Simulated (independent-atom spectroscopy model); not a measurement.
## Photoelectron survey of Li₂Ga

Material: Li₂Ga, density 2.923 g/cm³ (from a cell in the Crystallography Open Database). Peak areas are calculated for a homogeneous solid (computed cross sections, dipole angular factors, TPP-2M paths, tabulated binding energies of the elements, no chemical shifts). The TPP-2M gap parameter is set to 0, which shortens the paths if the solid is an insulator. At this photon energy non-dipole terms are ignored and TPP-2M is extrapolated. Listed are full shells bound by more than 14 eV, with kinetic energy above 150 eV and area above 1 % of the strongest (a doublet is listed only if both partners pass the cuts on binding and kinetic energy, and then whole if its stronger partner passes 1 %); Auger lines and the 2s levels of N, O and F are left out, and shallow levels are bands in real solids.

Conditions: photon energy 5414.7 eV, 45° between source and analyser.

Peaks as binding energy (eV) (assignment, relative intensity): 18.7 (Ga 3d, 2.1), 100.0 (Ga 3p3/2, 15.0), 103.5 (Ga 3p1/2, 8.2), 159.5 (Ga 3s, 16.7), 1116.4 (Ga 2p3/2, 100.0), 1143.2 (Ga 2p1/2, 53.8), 1299.0 (Ga 2s, 90.3).

No peak is listed for Li: its lines are not excited, lie outside the range or fall under the cut.
